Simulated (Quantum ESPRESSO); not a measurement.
```
CELL_PARAMETERS angstrom
      3.74319     0.00000     0.00000
      0.00000     3.74319     0.00000
      0.00000     0.00000     5.53511
ATOMIC_POSITIONS crystal
  Na 0.00000 0.00000 0.00000
  Y  0.50000 0.50000 0.50000
  F  0.50000 0.00000 0.73182
  F  0.50000 0.00000 0.26818
  F  0.00000 0.50000 0.73182
  F  0.00000 0.50000 0.26818
```
The cell was made here from a computed Materials Project entry: strained by +2 % along the unique axis and by -1 % across it, atoms relaxed (PBE without dispersion, pw.x of a modified build of Quantum ESPRESSO, symmetry kept). The parent is NaYF4 in P4/mmm; whether this form has been observed was not checked. Stability against distortions was not tested. The run has no spin polarisation.

A lattice sum over point charges, one formal value an element (Na +1, Y +3, F -1), with no Sternheimer factor, costs far less than a self-consistent run. Taken along the main axis of each site's self-consistent tensor, it gives:

```json
[
 {"site": "Na (atom 1)", "V along that axis, point charges (a.u.)": "0.004"},
 {"site": "Y (atom 2)", "V along that axis, point charges (a.u.)": "-0.011"},
 {"site": "F (atoms 3, 4, 5, 6)", "V along that axis, point charges (a.u.)": "-0.051"}
]
```

Q: How do the values of the PAW reconstruction of the field gradient on a scalar-relativistic PBE ground state (Quantum ESPRESSO, JTH datasets) compare?

A: 
```csv
site,"Vzz, PAW (a.u.)",PAW over point charges
Na,-0.036,-9.1
Y,0.119,-11
F,-0.271,5.3
```
Along that axis the sign differs on Na, Y.  Cores are frozen. Against all-electron runs on small test molecules, this scheme's |Vzz| missed by −6 to +4 % (−29 % in KF) on F. Na, Y had no test against all-electron runs.
